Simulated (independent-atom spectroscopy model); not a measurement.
**X-ray reflectivity of CoSi₂ / BN / InP / Co / GaN**

Simulated: specular X-ray reflectivity by Parratt recursion with Névot-Croce roughness and Henke factors; no beam divergence or background; θ is the grazing angle of incidence, not 2θ. Photon energy 8047.8 eV; layers from the top.

| layer | density (g/cm³) | thickness (nm) | roughness of its top (nm) |
| --- | --- | --- | --- |
| CoSi₂ | 4.63 | 11 | 0.26 |
| BN | 2.04 | 26.9 | 0.49 |
| InP | 4.12 | 13.2 | 0.65 |
| Co | 7.71 | 2.18 | 0.73 |
| GaN | 6.15 | substrate | 0.73 |

| θ (°) | log₁₀ R |
| --- | --- |
| 0.07 | -0.02 |
| 0.09 | -0.02 |
| 0.11 | -0.03 |
| 0.13 | -0.03 |
| 0.15 | -0.04 |
| 0.17 | -0.05 |
| 0.19 | -0.06 |
| 0.21 | -0.08 |
| 0.23 | -0.76 |
| 0.25 | -0.10 |
| 0.27 | -0.18 |
| 0.29 | -0.94 |
| 0.31 | -0.21 |
| 0.33 | -0.66 |
| 0.35 | -0.56 |
| 0.37 | -0.76 |
| 0.39 | -1.40 |
| 0.41 | -1.26 |
| 0.43 | -1.09 |
| 0.45 | -1.38 |
| 0.47 | -2.63 |
| 0.49 | -2.14 |
| 0.51 | -1.83 |
| 0.53 | -2.29 |
| 0.55 | -2.98 |
| 0.57 | -2.12 |
| 0.59 | -2.05 |
| 0.61 | -2.27 |
| 0.63 | -2.11 |
| 0.65 | -1.90 |
| 0.67 | -2.03 |
| 0.69 | -2.64 |
| 0.71 | -2.64 |
| 0.73 | -2.14 |
| 0.75 | -2.11 |
| 0.77 | -2.52 |
| 0.79 | -4.27 |
| 0.81 | -3.00 |
| 0.83 | -2.76 |
| 0.85 | -3.19 |

The reflectivity stays below one half from 0.33° on. Away from its ends the grid shows 9 minima deeper than 0.02 in log₁₀ R, and log₁₀ R is -3.2 at 0.85°.
